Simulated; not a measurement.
```yaml
crystal:
  lattice:
    - [5.2094126647, 0.0, 0.0]
    - [0.0, 5.2094126647, 0.0]
    - [0.0, 0.0, 6.5642935825]
  atoms:
    - { symbol: Ac, position: [0.5, 0.0, 0.2368] }
    - { symbol: Ac, position: [0.0, 0.5, 0.7632] }
    - { symbol: P, position: [0.0, 0.0, 0.0] }
    - { symbol: P, position: [0.5, 0.5, 0.0] }
basis:
  ecutwfc: 600
  ecutrho_ratio: 5
kpoints:
  mp_grid: { grid: [4, 4, 4] }
hamiltonian:
  xc: pbesol
scf:
  occupations: { method: gaussian, width: 0.05 }
output:
  forces: true
  stress: true
  eigenvalues: true
```

**Question.** What does this input ask for?

**Answer.** It asks for a single-point calculation of AcP with PBEsol (scalar-relativistic), a cutoff of 600 eV (density cutoff 5 times that), a Γ-centred 4×4×4 mesh and Gaussian smearing of 0.05 eV, without spin polarisation. Forces, stress and eigenvalues are wanted.

**Question.** How large is the problem?

**Answer.** 52 valence electrons, 5967 plane waves at Γ, 16 symmetry operations and 18 irreducible k-points; it took 10 SCF iterations in all.

The start was a prototype's sites filled with these elements, not a measured cell.

The PBEsol single point behind this (4 atoms in its input) needed 9.6 s on 4 threads (processor not recorded). The program was a development build.
